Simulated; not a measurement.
AlN (rock salt), relaxed with PBE (plane waves, PAW): a = b = c = 4.0698 Å, α = β = γ = 90.00°.

| Property | Result |
|---|---|
| gap (eV) | 4.44 |
| ΔH_f (eV/atom) | -1.19 |
| B₀ by P(V) fit (GPa) | 251 |
| electron conductivity mass (mₑ) | 0.39 |

The same phase is relaxed and computed with PBEsol in the same code. What are the cell and these values now?

a = 4.045 Å, b = 4.045 Å, c = 4.045 Å, α = 90.00°, β = 90.00°, γ = 90.00°.

* **gap (eV)**: 4.55
* **ΔH_f (eV/atom)**: -1.36
* **B₀ by P(V) fit (GPa)**: 262
* **electron conductivity mass (mₑ)**: 0.39

Not the usual ambient phase: AlN, rock salt. All cells were relaxed under the symmetry of their starts (and spin orders); stability against distortions was not tested throughout.

Potentials: the earlier of the program's two PAW sets. The files were generated under PBE; for other functionals the program regenerates the frozen cores, and for LDA and PBEsol the local potential too.

The program is a plane-wave DFT code.

Formation energies count from the lowest solids of the elements computed at the same level, not from gases.
